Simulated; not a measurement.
Mn₃Sn:
```
CELL_PARAMETERS angstrom
      5.38767     0.00000     0.00000
     -2.69384     4.66586     0.00000
      0.00000     0.00000     8.50864
ATOMIC_POSITIONS crystal
  Mn 0.84919 0.69838 0.86952
  Mn 0.15081 0.84919 0.13048
  Mn 0.30162 0.15081 0.86952
  Mn 0.15081 0.30162 0.13048
  Mn 0.84919 0.15081 0.86952
  Mn 0.69838 0.84919 0.13048
  Sn 0.33333 0.66667 0.88127
  Sn 0.66667 0.33333 0.11873
  Mn 0.84919 0.69838 0.36952
  Mn 0.15081 0.84919 0.63048
  Mn 0.30162 0.15081 0.36952
  Mn 0.15081 0.30162 0.63048
  Mn 0.84919 0.15081 0.36952
  Mn 0.69838 0.84919 0.63048
  Sn 0.33333 0.66667 0.38127
  Sn 0.66667 0.33333 0.61873
```
The run is spin-polarised; directions of the spins, atom by atom: ↑ ↑ ↑ ↑ ↑ ↑ 0 0 ↓ ↓ ↓ ↓ ↓ ↓ 0 0.

Relaxed with PBEsol. Special points in fractions of this cell's reciprocal vectors: Γ (0.000, 0.000, 0.000); M (0.500, 0.000, 0.000); K (0.333, 0.333, 0.000); A (0.000, 0.000, 0.500); L (0.500, 0.000, 0.500); H (0.333, 0.333, 0.500).

List the band energies nearest the Fermi level at these points for DFT-PBEsol with PAW potentials.

In eV from the Fermi level; about four levels below and three above (degenerate sets whole), none deeper than 8.9 eV; points with the same levels are listed once.

```tsv
k	below	above
Γ ↑	-0.56 -0.56 -0.49 -0.49	0.03 0.16 0.39
M ↑	-0.56 -0.45 -0.33 -0.30	0.09 0.16 0.36
K ↑	-0.54 -0.54 -0.48 -0.29	0.06 0.06 0.09
A ↑	-0.55 -0.55 -0.46 -0.46 -0.21	0.08 0.48 0.58
L ↑	-0.64 -0.48 -0.39 -0.37	0.12 0.12 0.14
H ↑	-0.54 -0.50 -0.50 -0.35	0.10 0.10 0.17 0.17
```

Space group P-3m1. The workflow started from an entry of the Crystallography Open Database (COD); the relaxed space group is not among those it files for this formula. COD files the formula under space group No. 194. Whether it is the stable phase at ambient conditions was not checked. The cell was relaxed with PBEsol under the symmetry of its start, as lowered by the spin order; its stability against distortions is not shown here. The final state is antiferromagnetic, chosen from 5 collinear starts compared on coarse meshes (ties went to the first, and starts can fall back to one state), not the ground state of the real compound: Mn₃Sn is known for a noncollinear, triangular antiferromagnetic order, which was not tried. The levels belong to the collinear model state. The volume moved by -15 % from the start of the relaxation. Its formation energy is positive at this level, although the compound exists. The volume fell by over 15 % from the filed cell: PBEsol with collinear spins makes this compound far too dense, and the levels are those of the shrunken cell. Point labels follow the cell of the run, doubled along c by the spin order. Scalar-relativistic: spin–orbit coupling is off unless named, which matters more the heavier the elements.

Potentials: the earlier of the program's two PAW sets. The files were generated under PBE; for other functionals the program regenerates the frozen cores, and for LDA and PBEsol the local potential too.
